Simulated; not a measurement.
Each is relaxed and computed with PBEsol in a plane-wave PAW code. Which is the only metal?
A. GaSb, P6_422 (Ga on 3c, Sb on 3d)
B. Al3GaN4, P-43m (Al on 3c, Ga on 1a, N on 4e)
C. AlP, P6_422 (Al on 3c, P on 3d)
D. BAs, P6_422 (B on 3c, As on 3d)

A, GaSb, P6_422 (Ga on 3c, Sb on 3d). GaSb: metal; BAs: gap 0.31 eV (indirect); AlP: gap 0.84 eV (indirect); Al3GaN4: gap 3.32 eV. Typed or built starts, not in the databases checked: GaSb, P6_422 (Ga on 3c, Sb on 3d); BAs, P6_422 (B on 3c, As on 3d); AlP, P6_422 (Al on 3c, P on 3d). Not the usual ambient phase: GaSb, P6_422 (Ga on 3c, Sb on 3d); BAs, P6_422 (B on 3c, As on 3d); AlP, P6_422 (Al on 3c, P on 3d). Standing as an ambient phase not checked: Al3GaN4, P-43m (Al on 3c, Ga on 1a, N on 4e). Perhaps ordered models of mixed-site phases: Al3GaN4, P-43m (Al on 3c, Ga on 1a, N on 4e). All cells were relaxed under the symmetry of their starts (and spin orders); stability against distortions was not tested throughout. Scalar-relativistic: spin–orbit coupling is off unless named, which matters more the heavier the elements.

Potentials: the later of the program's two PAW sets.
